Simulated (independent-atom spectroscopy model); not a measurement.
# X-ray reflectivity of WO₃ / SrTiO₃

Simulated: specular X-ray reflectivity by Parratt recursion with Névot-Croce roughness and Henke factors; no beam divergence or background; θ is the grazing angle of incidence, not 2θ. Photon energy 10000 eV; layers from the top.

```csv
layer,density (g/cm³),thickness (nm),roughness of its top (nm)
WO₃,6.45,5.92,0.84
SrTiO₃,5.12,substrate,0.12
```

```csv
θ (°),log₁₀ R
0.1,-0.02
0.15,-0.03
0.2,-0.05
0.25,-0.18
0.3,-1.04
0.35,-1.46
0.4,-1.80
0.45,-2.10
0.5,-2.39
0.55,-2.67
0.6,-2.93
0.65,-3.17
0.7,-3.38
0.75,-3.56
0.8,-3.71
0.85,-3.85
0.9,-4.00
0.95,-4.16
1,-4.34
1.05,-4.55
1.1,-4.79
1.15,-5.07
1.2,-5.37
1.25,-5.65
1.3,-5.84
1.35,-5.90
1.4,-5.91
1.45,-5.94
1.5,-6.01
1.55,-6.13
1.6,-6.31
1.65,-6.55
1.7,-6.86
1.75,-7.27
1.8,-7.75
1.85,-7.89
1.9,-7.65
1.95,-7.47
2,-7.38
2.05,-7.36
2.1,-7.39
2.15,-7.45
2.2,-7.53
2.25,-7.61
2.3,-7.69
2.35,-7.76
2.4,-7.81
2.45,-7.84
2.5,-7.87
2.55,-7.90
```

The reflectivity stays below one half from 0.3° on. Away from its ends the grid shows 1 minimum deeper than 0.02 in log₁₀ R, and log₁₀ R is -7.9 at 2.55°.
